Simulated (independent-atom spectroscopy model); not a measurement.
## Electron backscattering and penetration of Sm₄Sn₃

Material: Sm₄Sn₃, density 8.302 g/cm³ (from a cell in the Crystallography Open Database). Monte Carlo simulation with 6000 electron tracks, free-atom Dirac elastic cross sections and the Joy-Luo stopping power; no straggling, secondaries or channelling.

Beam tilt 60° from the normal.

```tsv
beam (keV)	backscatter coefficient	mean exit energy / beam energy	depth holding 99 % of tracks (nm)	median deposition depth (nm)	radius holding 90 % of exits (nm)
2	0.57	0.75	36	7.6	21
3	0.57	0.76	60	14	35
15	0.60	0.82	680	170	370
```

Run: 0.39 s of CPU time on 1 thread of Intel(R) Xeon(R) Processor @ 2.60GHz (shared host), peak memory 0.87 GiB.
